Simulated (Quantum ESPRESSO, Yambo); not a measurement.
## GaP at -1 % biaxial strain: DFT and GW levels

Space group P6₃mc (No. 186); a = 3.796 Å, b = 3.796 Å, c = 6.340 Å, α = 90.00°, β = 90.00°, γ = 120.00°

```tsv
atom	site	symmetry	x	y	z
P	2b	3m.	0.3333	0.6667	0.3730
Ga	2b	3m.	0.3333	0.6667	0.0010
```

The PBEsol cell relaxed from Materials Project entry mp-8882 was given a biaxial strain of -1 % along x and y, z relaxed, and the atoms were relaxed again.

Starting point: PBE (stringent potentials; Quantum ESPRESSO, PseudoDojo norm-conserving, 114 Ry, no spin-orbit coupling). G0W0 in Yambo: 3×3×2 Γ-centred k mesh, bands 9 to 361 and a 15 Ry block in the screening, 361 bands in G with the Bruneval-Gonze terminator, plasmon pole fitted at 27.2 eV.

- PBE gap along the band path = 1.43 eV
- PBE gap between the mesh's edge points (Γ → Γ) = 1.55 eV
- G0W0 gap between the same points = 2.40 eV
- estimate of the fundamental G0W0 gap (path gap plus the correction; the mesh misses a band edge) = 2.28 eV

| k point | band | E PBE (eV) | E QP (eV) | shift (eV) | Z |
|---|---|---|---|---|---|
| Γ | VB | 0.00 | -0.78 | -0.78 | 0.78 |
| Γ | CB | 1.55 | 1.62 | 0.07 | 0.80 |
| A | VB | -0.70 | -1.49 | -0.79 | 0.78 |
| A | CB | 2.30 | 2.40 | 0.10 | 0.80 |
| H | VB | -1.89 | -2.65 | -0.76 | 0.78 |
| H | CB | 2.39 | 2.44 | 0.05 | 0.80 |

Energies count from the PBE valence-band maximum.

Convergence of the G0W0 settings was not tested. The k mesh is coarse.

Spin-orbit splittings are left out.

This is not the ordinary phase of the substance; no match was found in the copy of COD used, and its stability was not checked.
